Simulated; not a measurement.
The computed numbers are results of PBEsol, scalar-relativistic (collinear spin) in a plane-wave PAW code at 420 eV, 10×10×8 k-mesh, Gaussian smearing of 0.05 eV; PAW files: the program's generated set soft_2.

A crystal of composition XCoGe, relaxed at this level of theory, gives this pattern between 10° and 80°.

Cu Kα1 powder pattern (kinematic, no thermal factors).
```tsv
2θ (°)	relative intensity
22.76	3
24.87	29
33.97	100
43.80	38
46.49	11
49.92	3
51.03	5
53.44	8
56.56	24
65.78	23
69.47	4
71.49	4
74.17	22
78.09	10
```

Problem. Which lattice and cell does the pattern come from?

Solution. Hexagonal, space group P-6m2 (No. 187), a = 4.130 Å, b = 4.130 Å, c = 3.904 Å, α = 90.00°, β = 90.00°, γ = 120.00°. The line positions fix the lattice at most, not the space group, and lines under 1 % of the strongest aren't listed; this is the group of the computed cell.

The calculation on XCoGe, where X is one element, gave:

* Band gap: zero (metallic)
* Density of states at the Fermi level: 1.6 states/(eV·atom)
* Magnetic state: non-magnetic (the starting moments died out)
* Site spin moments: none
* f electrons (orthogonalised atomic orbitals): X 0.62
* Formation energy from the elements (0 K, uncorrected): -0.61 eV/atom

Sites: X on 1a, Co on 1f, Ge on 1d.

Problem. Which element is X?
A. Ra
B. Pa
C. Th
D. Ac

Solution. C. X is Th, so the compound is ThCoGe.

The structure was built from a prototype; whether the compound forms in it isn't claimed.

Scalar-relativistic only: spin–orbit splittings of the heavy atoms' levels are missing. The starting moments died out; a magnetic state reached from other starts isn't excluded.

Run time: a run of the calculation behind this (3 atoms in its input, 2 SCF iterations) took 29 s of wall time on 4 threads of Arm Neoverse V2, with a peak memory of 0.72 GiB. Command: `dft run input.yaml --threads 4 --pin off --max-ram 4096MiB --backend cpu --events-out ev --progress --plain --runs-dir out`. The host was shared, so the time is rough. The program was a development build.
